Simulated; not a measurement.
Input:

AgI:
```cif
data_Ag4I4
_chemical_formula_sum 'Ag4 I4'
_space_group_name_H-M_alt 'F-43m'
_space_group_IT_number 216
_space_group_name_Hall 'F -4 2 3'
_cell_length_a 6.45004
_cell_length_b 6.45004
_cell_length_c 6.45004
_cell_angle_alpha 90.000
_cell_angle_beta 90.000
_cell_angle_gamma 90.000
loop_
_atom_site_label
_atom_site_type_symbol
_atom_site_symmetry_multiplicity
_atom_site_Wyckoff_symbol
_atom_site_fract_x
_atom_site_fract_y
_atom_site_fract_z
_atom_site_occupancy
Ag1 Ag 4 a 0.00000 0.00000 0.00000 1
I1 I 4 d 0.75000 0.75000 0.75000 1
```
(The calculation used a cell of 2 atoms; values per cell refer to that cell.)

This is the PBEsol-relaxed structure.

Problem. All from PBEsol in a plane-wave PAW code, unless another level is named. Estimate the largest static χ(2) component.

Solution. 9.3 pm/V.

Problem. Predict the electronic dielectric constant ε∞ (DFPT).

Solution. 5.58.

Problem. Give the Born charges (a third of the trace).

Solution. Ag +1.21, I -1.21 e.

Symmetry was held in the PBEsol relaxation. No spin polarisation was allowed. Spin–orbit coupling is left out wherever it is not named.

Potentials: the earlier of the program's two PAW sets. The files were generated under PBE; for other functionals the program regenerates the frozen cores, and for LDA and PBEsol the local potential too.
